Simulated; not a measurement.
In (body-centred tetragonal, I4/mmm) at seven volumes, PBE in a plane-wave PAW code, shape and atoms relaxed at each. The four smaller cells stay clearly tetragonal, and the three largest relax to nearly face-centred cubic. One row is withheld.

| V (Å³/atom) | P (GPa) |
|---|---|
| 24.990 | 4.20 |
| 25.814 | 2.52 |
| 26.637 | 1.14 |
| 27.461 | -0.02 |
| 28.285 | -0.97 |
| 29.109 | -1.79 |
| 29.933 | ? |

Q: Fit the shown pressures and predict the withheld one.

A: P = (3/2)B₀(x^(7/2) − x^(5/2))[1 + (3/4)(B′ − 4)(x − 1)] with x = (V₀/V)^(2/3). Least squares on the six rows gives V₀ = 27.447 Å³/atom, B₀ = 35.2 GPa, B′ = 5.09. At V = 29.933, x = 0.9438 and P = -2.45 GPa. The run itself gave -2.48 GPa.

At V = 27.461 the mean pressure is near zero, but single stress components still reach 0.2 GPa. The energy is slightly lower at 28.285 than at 27.461, though the pressure between them is negative, so the two shapes lie on separate energy branches. The fit spans both, so its B₀ and B′ belong to neither alone.

Potentials: the later of the program's two PAW sets.
